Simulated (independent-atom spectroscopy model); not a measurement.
**SrLiAlF₆: microprobe k-ratios**

Material: SrLiAlF₆, density 3.47 g/cm³ (from a DFT-relaxed cell). Simulated microprobe data: single-scattering Monte Carlo (8000 tracks, Dirac elastic cross sections, Joy-Luo stopping), k-ratios against notional pure-element standards, absorption on the way out, no fluorescence or Coster-Kronig feeding. H to Be give no line. Absorption of lines under 1 keV comes from tables that are poor there, so their k-ratios are uncertain by tens of per cent; lines near an edge of the matrix are ill-defined too.

Beam 15 keV at normal incidence, take-off angle 52.5°.

| line | mass share (%) | k-ratio | k / mass fraction | escaping fraction | mean depth (nm) |
| --- | --- | --- | --- | --- | --- |
| Sr Lα | 37.2 | 0.294 | 0.79 | 0.76 | 530 |
| Al Kα | 11.5 | 0.0926 | 0.81 | 0.71 | 540 |
| F Kα | 48.4 | 0.299 | 0.62 | 0.45 | 570 |

Run: 0.58 s of CPU time on 1 thread of Intel(R) Xeon(R) Processor @ 2.60GHz (shared host), peak memory 0.87 GiB. The time includes the standards where they had not yet been cached.
